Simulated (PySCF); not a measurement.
A molecule has these computed properties:

```
Quantity                                                                                                  Value
---------------------------------------------------------------------------------------------------  ----------
mean static polarisability (M06-2X/def2-TZVPD, PySCF; gas phase, geometry r2SCAN-D4/def2-SVP)        75.9 bohr³
highest occupied level (PBE/def2-TZVPD, PySCF; gas phase, geometry r2SCAN-D4/def2-SVP)                -12.70 eV
orbital gap (M06-2X/def2-TZVPD, PySCF; gas phase, geometry r2SCAN-D4/def2-SVP)                          6.04 eV
mean static polarisability (PBE/def2-TZVPD, PySCF; gas phase, geometry r2SCAN-D4/def2-SVP)           78.2 bohr³
mean static polarisability (CAM-B3LYP/def2-TZVPD, PySCF; gas phase, geometry B3LYP-D3(BJ)/def2-SVP)  76.5 bohr³
orbital gap (CAM-B3LYP/def2-TZVPD, PySCF; gas phase, geometry B3LYP-D3(BJ)/def2-SVP)                    6.08 eV
highest occupied level (CAM-B3LYP/def2-TZVPD, PySCF; gas phase, geometry B3LYP-D3(BJ)/def2-SVP)       -15.18 eV
highest occupied level (M06-2X/def2-TZVPD, PySCF; gas phase, geometry r2SCAN-D4/def2-SVP)             -15.06 eV
orbital gap (PBE/def2-TZVPD, PySCF; gas phase, geometry r2SCAN-D4/def2-SVP)                             2.15 eV
```

Which substance is it?
(A) Br2Sb+ (SMILES [Br][Sb+][Br])
(B) Sb2 (SMILES [Sb]#[Sb])
(C) HBeBr (SMILES [BeH][Br])
(D) C2H2BrCl (SMILES Cl/C=C\Br)

A, Br2Sb+ (SMILES [Br][Sb+][Br]). The others differ: Sb2 (SMILES [Sb]#[Sb]) has highest occupied level -5.79 eV (PBE/def2-TZVPD, PySCF; gas phase, geometry B3LYP-D3(BJ)/def2-TZVP) and highest occupied level -7.58 eV (CAM-B3LYP/def2-TZVPD, PySCF; gas phase, geometry B3LYP-D3(BJ)/def2-TZVP); C2H2BrCl (SMILES Cl/C=C\Br) has orbital gap 4.59 eV (PBE/def2-TZVPD, PySCF; gas phase, geometry B3LYP-D3(BJ)/def2-SVP) and highest occupied level -6.24 eV (PBE/def2-TZVPD, PySCF; gas phase, geometry B3LYP-D3(BJ)/def2-SVP); HBeBr (SMILES [BeH][Br]) has orbital gap 6.26 eV (PBE/def2-TZVPD, PySCF; gas phase, geometry PBE0-D3(BJ)/def2-TZVPD) and mean static polarisability 38.0 bohr³ (CAM-B3LYP/def2-TZVPD, PySCF; gas phase, geometry PBE0-D3(BJ)/def2-TZVPD).
